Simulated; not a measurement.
**How far is this GaS3 from the hull?**

Method: DFT PBE, scalar-relativistic, plane waves, PAW. All cells share a 420 eV cutoff and Γ-centred k meshes spaced at most about 0.3 Å⁻¹ (about 0.25 or finer for metals, 2π included). No spin polarisation.

Formation energies are uncorrected and refer to the elements' standard structures at the same level.

Temperature and zero-point effects are left out. The reference form of S is held partly by dispersion forces, which this level lacks.

The competitors are the elements and 2 reference phases of this chemical system (from databases or known types: Ga2S3, GaS), relaxed at the same level; other known phases may be missing.

The candidate was reached from: ZrCl3 type (P6_3/mcm).

```yaml
crystal:
  lattice:
    - [5.00742, 0.00000, 0.00000]
    - [-2.50371, 4.33655, 0.00000]
    - [0.00000, 0.00000, 6.57535]
  atoms:
    - { symbol: Ga, position: [0.00000, 0.00000, 0.50000] }
    - { symbol: Ga, position: [0.00000, 0.00000, 0.00000] }
    - { symbol: S, position: [0.61844, 0.00000, 0.75000] }
    - { symbol: S, position: [0.61844, 0.61844, 0.25000] }
    - { symbol: S, position: [0.38156, 0.00000, 0.25000] }
    - { symbol: S, position: [0.38156, 0.38156, 0.75000] }
    - { symbol: S, position: [0.00000, 0.61844, 0.75000] }
    - { symbol: S, position: [0.00000, 0.38156, 0.25000] }
```

Q: Where does it stand against these competitors?

A: Not stable. Its formation energy is 0.137 eV/atom. The lowest competing mixture at this composition is this:

| phase | space group | source | share of atoms | ΔE_f (eV/atom) |
| --- | --- | --- | --- | --- |
| S | - | element | 0.3750 | -0.0011 |
| Ga2S3 | Cc (No. 9) | COD | 0.6250 | -0.671 |

The lowest database cell of S (-0.0011) lies slightly below the reference, hence the non-zero entry.

The mixture lies at -0.420 eV/atom, and the candidate lies 0.56 eV/atom above it. The candidate matches no cell in the subsets of the Crystallography Open Database and the Materials Project at hand. The margin is far too high for a likely synthesis.
